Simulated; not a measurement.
BC₃ in space group P6/mmm (No. 191; B on 2c, C on 6l) under volume change, r²SCAN+D4 (plane waves, PAW), shape and atoms relaxed at each volume. Occupations were held fixed as in an insulator throughout, also where the gap is zero.

```tsv
V (Å³/atom)	E − E(relaxed) (meV/atom)	P (GPa)	gap on the k-mesh (eV)
9.706	8.8	3.48	0.00
10.026	3.4	1.92	0.00
10.346	0.8	0.81	0.00
10.665	0.0	0.02	0.10
10.985	?	?	?
11.305	?	?	?
11.625	4.0	-1.10	0.38
```

Fill in the missing entries.


- 10.985, E − E(relaxed) (meV/atom): 0.6
- 10.985, P (GPa): -0.53
- 10.985, gap on the k-mesh (eV): 0.21
- 11.305, E − E(relaxed) (meV/atom): 2.0
- 11.305, P (GPa): -0.88
- 11.305, gap on the k-mesh (eV): 0.30

What does a third-order Birch–Murnaghan fit give for V₀, B₀ and B′?

V₀ = 10.67 Å³/atom, B₀ = 22.0 GPa, B′ = 11.6.

The start of the workflow was typed in or built on a structure type; neither database checked (COD, Materials Project) lists it. Its standing as an ambient phase is unchecked. The cell was relaxed with r²SCAN+D4 under the symmetry of its start. At this level the phase is mechanically unstable. It shears away from this stacking once the symmetry is lifted, so it isn't metastable either. Its formation energy is positive at this level.

Potentials: the earlier of the program's two PAW sets. The files were generated under PBE; for other functionals the program regenerates the frozen cores, and for LDA and PBEsol the local potential too.
